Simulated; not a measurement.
## MgAgF3 (Pm-3m), stationary points along a deformation path

Level of theory: DFT LDA, scalar-relativistic, plane waves, PAW. The runs took a 420 eV cutoff, a Γ-centred 8×8×8 mesh and Gaussian smearing (0.05 eV). No spin polarisation. Energies are free energies at this smearing, counted from the undisturbed cell; pressure is positive in compression.

Zero of the scan (as given, not relaxed at this level; it stands at -9.1 GPa, and it needn't be the usual structure):

```
CELL_PARAMETERS angstrom
3.98822 0.00000 0.00000
0.00000 3.98822 0.00000
0.00000 0.00000 3.98822
ATOMIC_POSITIONS crystal
Mg 0.00000 0.00000 0.00000
Ag 0.50000 0.50000 0.50000
F 0.50000 0.00000 0.00000
F 0.00000 0.50000 0.00000
F 0.00000 0.00000 0.50000
```

At fixed volume and fractional coordinates, lengths along (0.000, 0.000, 1.000) are scaled against those across it; ρ is that ratio over its starting value. V = 12.687 Å³/atom. Δσ is the stress along the axis less the mean stress across it (compression positive).

| ρ | ΔE (meV/atom) | Δσ (GPa) | space group |
| --- | --- | --- | --- |
| 0.707 | 436.0 | 64.51 | P4/mmm |
| 0.780 | 183.9 | 34.87 | P4/mmm |
| 0.850 | 66.8 | 17.89 | P4/mmm |
| 1.000 | 0.0 | 0.00 | Pm-3m |
| 1.200 | 53.3 | -10.45 | P4/mmm |
| 1.300 | 106.7 | -14.97 | P4/mmm |
| 1.414 | 185.8 | -20.94 | P4/mmm |

Problem. How does the stress give the slope of the energy, and where is the energy stationary?

Solution. Along the path d ln(length) is 2/3 d ln ρ on the axis and −1/3 d ln ρ across it, so dE/d ln ρ = −(2/3) V Δσ: the energy falls with ρ where Δσ is positive. Δσ vanishes or changes sign at ρ = 1.000 (Pm-3m), a minimum at 0.0 meV/atom. Pairs of stationary points between two samples would go unseen, and could change a minimum read from distant neighbours into a maximum. At ρ = 1.000 the cell is cubic, where symmetry alone makes the stress isotropic and the slope zero.

Symmetry holds off the tilts and polar distortions that many cubic perovskites undergo.

Run times: 7 of the runs behind this (LDA single point; inputs of 5 atoms) needed 6.4 to 14 s of wall time each (median 13 s), on one thread (processor not recorded). The program was a development build.
